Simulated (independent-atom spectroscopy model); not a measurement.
## TiAl₂Cr₃C₂: X-ray fluorescence

Material: TiAl₂Cr₃C₂, density 4.994 g/cm³ (from a DFT-relaxed cell). Calculated with the Sherman equation for a thick sample under monochromatic light: primary fluorescence only, ideal detector. Only a fixed set of main lines is modelled (Kα, Kβ; from Sc Lℓ, Lη, Lα, Lβ1-4,6,15, Lγ1-3; from Gd Mα and Mβ, which are rough), and Siegbahn partners within 80 eV are merged at their weighted mean. Lines under 1 keV or 0.3 % are left out.

Conditions: 15 keV photons, incidence 90°, take-off 30° from the surface.

```
energy (keV)  assignment  relative intensity  depth (μm)
       4.509    Ti Kα1,2                22.2         6.0
       4.932    Ti Kβ1,3                 3.6         7.5
       5.412    Cr Kα1,2               100.0         5.1
       5.947    Cr Kβ1,3                16.5         6.6
```

The depth is the 1/e sampling depth of each line in this geometry.

No peak is listed for Al, C: its lines are not excited, lie outside the range or fall under the cut.
